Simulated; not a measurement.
Ag2S:
```yaml
crystal:
  lattice:
    - [2.32638, -3.46682, 0.00000]
    - [2.32638, 3.46682, 0.00000]
    - [0.00000, 0.00000, 7.21124]
  atoms:
    - { symbol: Ag, position: [0.00000, 0.00000, 0.00000] }
    - { symbol: Ag, position: [0.60671, 0.39329, 0.25000] }
    - { symbol: Ag, position: [0.39329, 0.60671, 0.75000] }
    - { symbol: Ag, position: [0.00000, 0.00000, 0.50000] }
    - { symbol: S, position: [0.77322, 0.22678, 0.75000] }
    - { symbol: S, position: [0.22678, 0.77322, 0.25000] }
```

Cartesian axes are those of the cell as given.

Problem. Give the high-frequency dielectric tensor and the Born effective charge tensors of the independent atoms from DFPT, plane-wave PAW PBEsol.

Solution. 
ε∞:
```
12.0  0.00  0.00
0.00  10.7  0.00
0.00  0.00  9.06
```
Z* of atom 1 (Ag), rows: field, columns: displacement, in e:
```
 0.61   0.00   0.00
 0.00   0.77  -0.02
 0.00  -0.20   0.98
```
Z* of atom 2 (Ag), rows: field, columns: displacement, in e:
```
1.30  0.00  0.00
0.00  1.03  0.00
0.00  0.00  0.50
```
Z* of atom 5 (S), rows: field, columns: displacement, in e:
```
-1.91   0.00   0.00
 0.00  -1.80   0.00
 0.00   0.00  -1.48
```

Space group Cmcm. The workflow started from a Materials Project entry (that database holds measured and hypothetical structures alike); the Crystallography Open Database copy checked does not list it. COD files the formula under space group No. 4, 14, so this cell is another polymorph or a model. Whether it is the stable phase at ambient conditions was not checked. The PBEsol relaxation kept the symmetry of its start; of distortions, only those at the zone centre were tested. The run is not spin-polarised. Spin–orbit coupling is left out wherever it is not named.

Potentials: the later of the program's two PAW sets.
